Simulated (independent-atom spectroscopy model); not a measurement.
# CdTe: electron backscattering and penetration

Material: CdTe, density 5.85 g/cm³ (nominal value). Simulated by single-scattering Monte Carlo in a thick homogeneous target (6000 tracks per energy, so values carry statistical noise): Dirac partial-wave elastic cross sections of free atoms and continuous slowing down by the Joy-Luo formula, without straggling or secondary electrons. Tracks are followed down to 3 % of the beam energy or 100 eV, whichever is larger.

Input settings:

```yaml
task: "sem"
elements: ["Cd", "Te"]
counts: [1, 1]
density: 5.85   # g/cm^3
beam_energy: [3, 20, 25]   # keV
tilt: 0   # deg
```

Beam tilt 0° from the normal.

```tsv
beam (keV)	backscatter coefficient	mean exit energy / beam energy	depth holding 99 % of tracks (nm)	median deposition depth (nm)	radius holding 90 % of exits (nm)
3	0.39	0.72	97	28	44
20	0.41	0.74	1600	480	890
25	0.40	0.74	2300	710	1200
```

Run: 1.9 s of CPU time on 1 thread of Intel(R) Xeon(R) Processor @ 2.60GHz (shared host), peak memory 0.87 GiB.
